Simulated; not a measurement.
CeTaN₃:
```cif
data_CeN3Ta
_chemical_formula_sum 'Ce1 Ta1 N3'
_space_group_name_H-M_alt 'P 1'
_space_group_IT_number 1
_cell_length_a 4.03648
_cell_length_b 4.03648
_cell_length_c 4.03648
_cell_angle_alpha 90.000
_cell_angle_beta 90.000
_cell_angle_gamma 90.000
loop_
_space_group_symop_operation_xyz
  'x, y, z'
loop_
_atom_site_label
_atom_site_type_symbol
_atom_site_fract_x
_atom_site_fract_y
_atom_site_fract_z
_atom_site_occupancy
Ce1 Ce 0.00000 0.00000 0.00000 1
Ta1 Ta 0.50000 0.50000 0.50000 1
N1 N 0.50000 0.50000 0.00000 1
N2 N 0.50000 0.00000 0.50000 1
N3 N 0.00000 0.50000 0.50000 1
```

Relaxed with r²SCAN.

Problem. Tabulate the valence density and the electron localisation function along the shortest Ce–Ta contact (3.50 Å), plane-wave PAW r²SCAN.

Solution. 

```tsv
distance from Ce (Å)	density (e/Å³)	ELF
0.35	2.34	0.44
0.52	2.28	0.72
0.70	1.82	0.80
0.87	1.16	0.78
1.05	0.62	0.62
1.22	0.30	0.29
1.40	0.17	0.09
1.57	0.12	0.06
1.75	0.11	0.07
1.92	0.13	0.09
2.10	0.15	0.08
2.27	0.21	0.07
2.45	0.38	0.11
2.62	0.94	0.40
2.80	2.38	0.72
2.97	4.18	0.76
3.15	4.83	0.53
```

The density is the valence pseudo-density with augmentation charge, so density and ELF within about 1 Å of a nucleus are not all-electron values.

Space group Pm-3m (cubic perovskite). The start of the workflow was typed in or built on a structure type; neither database checked (COD, Materials Project) lists it. Its standing as an ambient phase is unchecked. The r²SCAN relaxation kept the symmetry of its start; whether a distortion lowers the energy is not shown. The workflow began spin-polarised and lost its moments. The 4f shell is in the valence. No Hubbard U is applied. Scalar-relativistic: spin–orbit coupling is off unless named, which matters more the heavier the elements.

Potentials: the earlier of the program's two PAW sets. The files were generated under PBE; for other functionals the program regenerates the frozen cores, and for LDA and PBEsol the local potential too.
